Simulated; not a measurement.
# RbAcTe₂ (NaFeO2-type structure)

Level of theory: DFT, LDA, scalar-relativistic, no spin polarisation; plane waves to 600 eV with PAW datasets, 6×6×6 k-mesh, Gaussian smearing of 0.05 eV; PAW files: the program's generated set soft_2.

```
CELL_PARAMETERS angstrom
2.37995 1.37406 8.23855
-2.37995 1.37406 8.23855
0.00000 -2.74813 8.23855
ATOMIC_POSITIONS crystal
Rb 0.50000 0.50000 0.50000
Ac 0.00000 0.00000 0.00000
Te 0.26049 0.26049 0.26049
Te 0.73951 0.73951 0.73951
```

The structure was built from a prototype; whether the compound forms in it isn't claimed.

The cell is relaxed to zero pressure at this level.

Path: Γ–T–H2 | H0–L–Γ–S0 | S2–F–Γ, with Γ = (0.000, 0.000, 0.000), T = (0.500, 0.500, 0.500), H2 = (0.815, 0.185, 0.500), H0 = (0.500, -0.185, 0.185), L = (0.500, 0.000, 0.000), S0 = (0.343, -0.343, 0.000), S2 = (0.657, 0.000, 0.343), F = (0.500, 0.000, 0.500) in reciprocal vectors of the calculation's cell.

Is it a metal or an insulator, and if it has a gap, where are the band edges on this path?

An insulator with a gap of 1.66 eV on the path, the valence band topping at Γ and the conduction band bottoming at F; the smallest direct gap is 2.01 eV.

Levels between -6 and 6 eV from the Fermi level at the path's named points:
```tsv
point	below E_F (eV)	above E_F (eV)
Γ	-3.36 -2.14 -2.14 -1.02 -0.83 -0.83	1.98 2.01 2.01 2.16 3.24 3.78 3.78 4.64 4.70 4.70 4.95 5.64 5.80 5.80 5.85 5.85
T	-2.85 -2.06 -2.06 -1.96 -1.00 -1.00	2.03 2.11 2.11 2.75 3.96 4.18 4.28 4.28 4.59 4.59 4.95 5.18 5.18 5.64
H2 and H0	-2.82 -2.48 -2.20 -1.81 -1.76 -1.47	2.01 2.46 2.89 4.00 4.15 4.32 4.94 5.09 5.29 5.33 5.39 5.43 5.61 5.69
L	-3.19 -2.19 -1.99 -1.95 -1.61 -1.29	1.30 2.75 3.57 3.83 3.96 4.28 4.52 4.69 5.00 5.08 5.40 5.43 5.64 5.84 5.93
S0 and S2	-2.82 -2.48 -2.21 -1.80 -1.77 -1.48	2.03 2.66 2.69 4.00 4.04 4.38 4.93 5.19 5.22 5.31 5.39 5.39 5.57 5.74
F	-3.46 -2.04 -2.02 -1.96 -1.25 -1.18	0.83 3.10 3.26 3.78 4.09 4.30 4.66 4.74 4.75 4.96 5.09 5.44 5.63 5.73 5.81
```

Formal charges Rb⁺, Ac³⁺, Te²⁻ balance and leave closed shells on every ion, so a band insulator is expected, and the gap is 1.66 eV.

Within 0.6 eV of the edges the projected states are 87 % Te 5p at the top of the valence band and 78 % Ac 6d at the bottom of the conduction band. The lowest excitation takes an electron from Te back to Ac, as in polar semiconductors.

Semilocal functionals underestimate band gaps, commonly by a third or more. For elements this heavy, spin–orbit coupling would shift levels and gaps; it isn't included here.

The LDA single point behind this (4 atoms in its input) needed 55 s on 4 threads of Arm Neoverse N1, with a peak memory of 1.3 GiB. Command: `dft run input.yaml --threads 4 --pin off --max-ram 4096MiB --backend cpu --events-out ev --progress --plain --runs-dir out`. The host was shared, so the time is rough. The program was a development build.
